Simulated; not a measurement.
A run. Input:

Input:
```yaml
crystal:
  lattice:
    - [4.7957615605, 0.0, 0.0]
    - [-2.3978807802, 4.1532513419, 0.0]
    - [0.0, 0.0, 6.5788713141]
  atoms:
    - { symbol: Nb, position: [0.5, 0.5, 0.6666666667] }
    - { symbol: Nb, position: [0.0, 0.5, 0.3333333333] }
    - { symbol: Nb, position: [0.5, 0.0, 0.0] }
    - { symbol: Si, position: [0.6831457001, 0.8415728501, 0.3333333333] }
    - { symbol: Si, position: [0.8415728501, 0.6831457001, 0.0] }
    - { symbol: Si, position: [0.1584271499, 0.8415728501, 0.6666666667] }
    - { symbol: Si, position: [0.3168542999, 0.1584271499, 0.3333333333] }
    - { symbol: Si, position: [0.1584271499, 0.3168542999, 0.0] }
    - { symbol: Si, position: [0.8415728501, 0.1584271499, 0.6666666667] }
kpoints:
  mp_grid: { grid: [10, 10, 6] }
hamiltonian:
  xc: r2scan
  pseudopotentials: { kind: paw }
scf:
  occupations: { method: gaussian, width: 0.05 }
relax:
  f_tol: 0.01
  max_steps: 60
  cell: { stress_tol: 0.015 }
output: { eigenvalues: true }
```

Output (shortened):

```
Pseudopotential: Nb, paw, valence charge 13
Pseudopotential: Si, paw, valence charge 4
Functional definition: r2SCAN
Crystal: 9 atoms, lattice volume = 131.038 Å³
Basis set: ecut = 500 eV, 3305 PW (Γ), exchange–correlation on 144×144×192 points (64 copies of the dense FFT grid, shifted against one another)
Bands: 41, of which v1, the nominal top of the filled ones, is band 32 counted from 1 (31 counted from 0)
Symmetry: 12 space group operations
Space group: P6422 (ITA 181), of the structure as read, at distance tolerance 5.1e-5 Å
k-points: 56 of 600 (time reversal used)
SCF iter   1: F=—  HF=-17529.998134 eV  |F-HF|=—  |Δ(HF+E_count)|=         —  Δρ=7.60e-3  dr2=4.47e-2  dr2_τ=8.62e-2  ethr=1.77e-3  ⟨swp⟩=6.9  Hψ=10176  notcnv=0  defer=20
preconditioner: auto → Resta (q_TF=auto, 2.415 Å⁻¹)
SCF iter   2: F=—  HF=-17530.101403 eV  |F-HF|=—  |Δ(HF+E_count)|=   1.03e-1  Δρ=4.70e-3  dr2=1.81e-2  dr2_τ=5.98e-4  ethr=7.10e-5  ⟨swp⟩=2.0  Hψ=4181  notcnv=0  defer=188
SCF iter   3: F=—  HF=-17530.104762 eV  |F-HF|=—  |Δ(HF+E_count)|=   3.36e-3  Δρ=4.76e-4  dr2=1.57e-4  dr2_τ=5.27e-5  ethr=2.87e-5  ⟨swp⟩=2.0  Hψ=3880  notcnv=0  defer=188
SCF iter   4: F=—  HF=-17530.104909 eV  |F-HF|=—  |Δ(HF+E_count)|=   1.47e-4  Δρ=1.67e-4  dr2=2.22e-5  dr2_τ=1.25e-6  ethr=2.49e-7  ⟨swp⟩=2.0  Hψ=3189  notcnv=0  defer=188
SCF iter   5: F=—  HF=-17530.104926 eV  |F-HF|=—  |Δ(HF+E_count)|=   1.61e-5  Δρ=2.88e-5  dr2=1.37e-6  dr2_τ=1.24e-7  ethr=3.53e-8  ⟨swp⟩=2.0  Hψ=3203  notcnv=0  defer=188
SCF iter   6: F=—  HF=-17530.104926 eV  |F-HF|=—  |Δ(HF+E_count)|=   7.60e-7  Δρ=1.04e-5  dr2=1.70e-7  dr2_τ=1.66e-8  ethr=2.17e-9  ⟨swp⟩=2.1  Hψ=3545  notcnv=0  defer=188
SCF iter   7: F=-17530.104926 eV  HF=-17530.104926 eV  |F-HF|=9.40e-9  |Δ(HF+E_count)|=   5.38e-8  Δρ=2.40e-6  dr2=6.77e-9  dr2_τ=4.42e-10  ethr=1.59e-10  ⟨swp⟩=10.4  Hψ=9473  notcnv=0
SCF 1 converged in 7 iterations: F = -17530.104926 eV  dr2 = 6.77e-9
relax step   1: F+E_penalty+E_count = -17530.10492638 eV  Δ(F+E_penalty+E_count) = +0.000e0 eV  max|allowed force component| = 1.490e-2 eV/Å  Δτ_max = 0.0000 Å  P = -0.005 GPa  Ω = 131.038 Å³  (7 SCF iters, dr2 threshold 1.00e-7 eV, accepted)
Crystal: 9 atoms, lattice volume = 131.070 Å³
Basis set: ecut = 500 eV, 3329 PW (Γ), exchange–correlation on 144×144×192 points (64 copies of the dense FFT grid, shifted against one another)
iter 1 solved again at ethr=1.90e-8 eV; its pass at ethr=3.10e-3 eV (dr2=1.20e-5 eV) is discarded
SCF iter   1: F=—  HF=-17530.104960 eV  |F-HF|=—  |Δ(HF+E_count)|=         —  Δρ=8.03e-5  dr2=1.15e-5  dr2_τ=8.76e-6  ethr=1.90e-8  ⟨swp⟩=2.1  Hψ=10023  notcnv=0
preconditioner: auto → Resta (q_TF=auto, 2.415 Å⁻¹)
SCF iter   2: F=—  HF=-17530.104970 eV  |F-HF|=—  |Δ(HF+E_count)|=   1.09e-5  Δρ=4.47e-5  dr2=2.53e-6  dr2_τ=1.28e-7  ethr=1.83e-8  ⟨swp⟩=2.0  Hψ=3389  notcnv=0
SCF iter   3: F=—  HF=-17530.104971 eV  |F-HF|=—  |Δ(HF+E_count)|=   1.10e-7  Δρ=1.64e-5  dr2=3.57e-7  dr2_τ=5.56e-8  ethr=4.01e-9  ⟨swp⟩=2.8  Hψ=3473  notcnv=0
SCF iter   4: F=-17530.104971 eV  HF=-17530.104971 eV  |F-HF|=6.79e-9  |Δ(HF+E_count)|=   8.47e-8  Δρ=3.14e-6  dr2=1.03e-8  dr2_τ=4.67e-10  ethr=2.20e-11  ⟨swp⟩=3.3  Hψ=9598  notcnv=0
SCF 2 converged in 4 iterations: F = -17530.104971 eV  dr2 = 1.03e-8
relax step   2: F+E_penalty+E_count = -17530.10497066 eV  Δ(F+E_penalty+E_count) = -4.429e-5 eV  max|allowed force component| = 3.406e-4 eV/Å  Δτ_max = 0.0013 Å  P = -0.039 GPa  Ω = 131.070 Å³  energy of the carried Pulay correction = -8.238e-6 eV  (4 SCF …
Crystal: 9 atoms, lattice volume = 131.039 Å³
iter 1 solved again at ethr=2.98e-10 eV; its pass at ethr=3.10e-3 eV (dr2=1.88e-7 eV) is discarded
SCF iter   1: F=—  HF=-17530.104978 eV  |F-HF|=—  |Δ(HF+E_count)|=         —  Δρ=1.27e-5  dr2=2.30e-7  dr2_τ=2.93e-6  ethr=2.98e-10  ⟨swp⟩=3.9  Hψ=11824  notcnv=0
preconditioner: auto → Resta (q_TF=auto, 2.415 Å⁻¹)
SCF iter   2: F=—  HF=-17530.104983 eV  |F-HF|=—  |Δ(HF+E_count)|=   4.39e-6  Δρ=7.94e-6  dr2=8.35e-8  dr2_τ=6.16e-9  ethr=2.98e-10  ⟨swp⟩=2.0  Hψ=4070  notcnv=0
SCF iter   3: F=—  HF=-17530.104983 eV  |F-HF|=—  |Δ(HF+E_count)|=   4.74e-9  Δρ=4.50e-6  dr2=1.81e-8  dr2_τ=1.76e-9  ethr=1.33e-10  ⟨swp⟩=2.5  Hψ=3400  notcnv=0
SCF iter   4: F=-17530.104983 eV  HF=-17530.104983 eV  |F-HF|=2.33e-10  |Δ(HF+E_count)|=   7.84e-9  Δρ=5.46e-7  dr2=6.13e-10  dr2_τ=1.39e-10  ethr=8.22e-12  ⟨swp⟩=4.1  Hψ=7875  notcnv=0
SCF 3 converged in 4 iterations: F = -17530.104983 eV  dr2 = 6.13e-10
relax step   3: F+E_penalty+E_count = -17530.10498264 eV  Δ(F+E_penalty+E_count) = -1.198e-5 eV  max|allowed force component| = 1.066e-4 eV/Å  Δτ_max = 0.0000 Å  P = +0.002 GPa  Ω = 131.039 Å³  energy of the carried Pulay correction = -2.913e-7 eV  (4 SCF …
Crystal: 9 atoms, lattice volume = 131.039 Å³
iter 1 solved again at ethr=1.34e-7 eV; its pass at ethr=3.10e-3 eV (dr2=8.45e-5 eV) is discarded
SCF iter   1: F=—  HF=-17530.104988 eV  |F-HF|=—  |Δ(HF+E_count)|=         —  Δρ=3.30e-6  dr2=1.10e-9  dr2_τ=9.31e-10  ethr=1.34e-7  ⟨swp⟩=3.1  Hψ=16248  notcnv=0
preconditioner: auto → Resta (q_TF=auto, 2.415 Å⁻¹)
SCF iter   2: F=—  HF=-17530.104986 eV  |F-HF|=—  |Δ(HF+E_count)|=   2.12e-6  Δρ=1.64e-6  dr2=1.74e-10  dr2_τ=5.57e-10  ethr=1.75e-12  ⟨swp⟩=3.6  Hψ=5913  notcnv=0
SCF iter   3: F=—  HF=-17530.104986 eV  |F-HF|=—  |Δ(HF+E_count)|=   1.99e-8  Δρ=4.95e-7  dr2=3.17e-11  dr2_τ=4.97e-11  ethr=1.00e-12  ⟨swp⟩=1.0  Hψ=2297  notcnv=0
SCF iter   4: F=-17530.104986 eV  HF=-17530.104986 eV  |F-HF|=2.55e-11  |Δ(HF+E_count)|=   1.85e-9  Δρ=6.82e-8  dr2=1.69e-12  dr2_τ=8.21e-13  ethr=1.00e-12  ⟨swp⟩=6.9  Hψ=10148  notcnv=0
SCF 4 converged in 4 iterations: F = -17530.104986 eV  dr2 = 1.69e-12
relax step   4: F+E_penalty+E_count = -17530.10498588 eV  Δ(F+E_penalty+E_count) = -3.243e-6 eV  max|allowed force component| = 1.029e-4 eV/Å  Δτ_max = 0.0000 Å  P = +0.002 GPa  Ω = 131.039 Å³  stress off target by 3.81e-3 GPa  SCF on the basis re-selected at …
basis re-selected at this cell: Δ(F+E_penalty+E_count) = -3.243e-6 eV, ΔP = +0.000 GPa vs the last step
the relaxation is at rest under the 12 symmetry operations that the run kept from its start: a minimum is not shown …
SCF converged after 4 iterations
Stability not checked: this state was not tested for a lower state beside it, because too few of the mixer's solves of this state at the end of the SCF gave a …
Free energy (F): -17530.104986 eV
Harris-Foulkes:  -17530.104986 eV  (|F-HF|=2.55e-11)
Internal energy: -17530.102988 eV  (E = F + TS)
E sigma→0 (E₀):  -17530.103987 eV
Entropy (-TS):   -0.001998 eV (-0.222 meV/atom)
Fermi energy:    14.582988 eV
--- Per-component energies (eV) ---
  E_band       = -183.690000
  E_kinetic    = 1442.056895
  E_local      = -2780.533258  (includes V_loc(G=0)·N_el)
  E_nonlocal   = 501.157206
  E_hartree    = 979.646225
  E_xc         = -828.597697
  E_vxc        = -1025.379685  (∫ρ·V_xc dr)
  E_paw        = -12386.312656  (= ΣΔE_a)
  E_vpaw       = -337.747805  (= ΣTr[D̂ρ^β])
  E_aug_tail   = 0.000037  (compensation charges beyond the density's cutoff)
  E_vtau       = 57.464204  (kinetic-family band-sum trace: ∫τ·v_τ [+ j·A + Jᵃ·Aᵃ] dr)
  E_ewald      = -4456.483850
  E_core_change = -1.035890  (= ΣΔE_core)
  E_smearing   = -0.001998  (= −TS)
  E_closure    = 0.000000  (closes the sum)
  Σ components = -17530.104986   (vs F -17530.104986, Δ=0.00e0)
  [band-id]    e_kinetic+e_local+e_nonlocal+2·e_hartree+e_vxc+e_vpaw+e_augmentation_tail+e_vtau = -183.689957   (vs E_band -183.690000, Δ=4.25e-5)
--- Forces (eV/Å), atoms counted from 1 ---
  atom   1  Nb     0.00000000     0.00000000     0.00000000
  atom   2  Nb     0.00000000     0.00000000     0.00000000
  atom   3  Nb     0.00000000     0.00000000     0.00000000
  atom   4  Si    -0.00008914    -0.00005146     0.00000000
  atom   5  Si     0.00000000    -0.00010293     0.00000000
  atom   6  Si     0.00008914    -0.00005146     0.00000000
  atom   7  Si     0.00008914     0.00005146     0.00000000
  atom   8  Si     0.00000000     0.00010293     0.00000000
  atom   9  Si    -0.00008914     0.00005146     0.00000000
  max |Σ_I F_I| component: 1.11e-16 eV/Å
--- Stress (GPa, compression-positive) ---
        0.003807       0.000000       0.000000
        0.000000       0.003807       0.000000
        0.000000       0.000000      -0.001087
  P = ⅓ Tr σ = 0.0022 GPa (0.022 kbar)
--- Band table (eV; the first three rows and the last of 56) ---
  k-point 0: bands = ["-41.8828", "-41.8409", "-41.8409", "-17.4238", "-17.4238", "-17.4185", "-17.3563", "-17.3563", "-17.2300", "-17.2126", "-17.2019", "-17.2019", "1.0581", "4.3733", "4.3733", "7.9502", "8.5700", "8.5700", "8.8478", "8.8478", "9.7922", …
  k-point 1: bands = ["-41.8811", "-41.8500", "-41.8336", "-17.4563", "-17.4126", "-17.3821", "-17.3639", "-17.3514", "-17.2325", "-17.2273", "-17.2221", "-17.1773", "1.1685", "3.5033", "5.2484", "8.0424", "8.2779", "8.7011", "8.9187", "9.2138", "9.7650", …
  k-point 2: bands = ["-41.8762", "-41.8596", "-41.8288", "-17.4768", "-17.3964", "-17.3698", "-17.3568", "-17.3352", "-17.2490", "-17.2433", "-17.2388", "-17.1602", "1.4932", "2.6982", "6.0592", "8.0870", "8.3016", "8.6651", "8.7375", "9.2568", "9.6797", …
  k-point 55: bands = ["-41.8681", "-41.8505", "-41.8452", "-17.4810", "-17.4527", "-17.4515", "-17.3319", "-17.3134", "-17.2655", "-17.2038", "-17.2023", "-17.1709", "3.7294", "3.7978", "4.5424", "5.6044", "5.7634", "7.2123", "9.2138", "9.4467", "10.0114", …
--- Relaxed structure (3 steps of the walk, 3 accepted, 1 SCFs on fresh bases) ---
  F+E_penalty+E_count = -17530.10498588 eV   max|allowed force component| = 1.029e-4 eV/Å   (the final SCF, on the basis selected at the relaxed cell)
  cell:  # Å, volume = 131.0391 Å³
    - [4.796130419546859, -2.8869800588650042e-11, 0.0]
    - [-2.398065209748428, 4.153570783205333, 0.0]
    - [0.0, 0.0, 6.577916305397742]
  atoms:
    - { symbol: Nb, position: [0.5, 0.4999999999999999, 0.6666666666666665] }
    - { symbol: Nb, position: [2.7753293271855828e-17, 0.49999999999999994, 0.33333333333333326] }
    - { symbol: Nb, position: [0.49999999999999994, 0.0, 0.0] }
    - { symbol: Si, position: [0.6834371149203338, 0.8417185574601668, 0.33333333333333326] }
    - { symbol: Si, position: [0.8417185574601669, 0.6834371149203337, 0.0] }
    - { symbol: Si, position: [0.15828144253983323, 0.8417185574601667, 0.6666666666666665] }
    - { symbol: Si, position: [0.3165628850796664, 0.15828144253983317, 0.33333333333333326] }
    - { symbol: Si, position: [0.15828144253983317, 0.3165628850796662, 0.0] }
    - { symbol: Si, position: [0.841718557460167, 0.15828144253983314, 0.6666666666666665] }
```

Cost: very roughly 3 core-minutes on shared cores.

Space group P6_422. The workflow started from a Materials Project entry (that database holds measured and hypothetical structures alike); the Crystallography Open Database files this formula in space group No. 181, but the cells were not matched. Whether it is the stable phase at ambient conditions was not checked. The cell was relaxed with r²SCAN under the symmetry of its start; whether a distortion lowers the energy is not shown. No spin polarisation was allowed. Spin–orbit coupling is left out wherever it is not named.

Potentials: the later of the program's two PAW sets.

The program is a plane-wave DFT code.
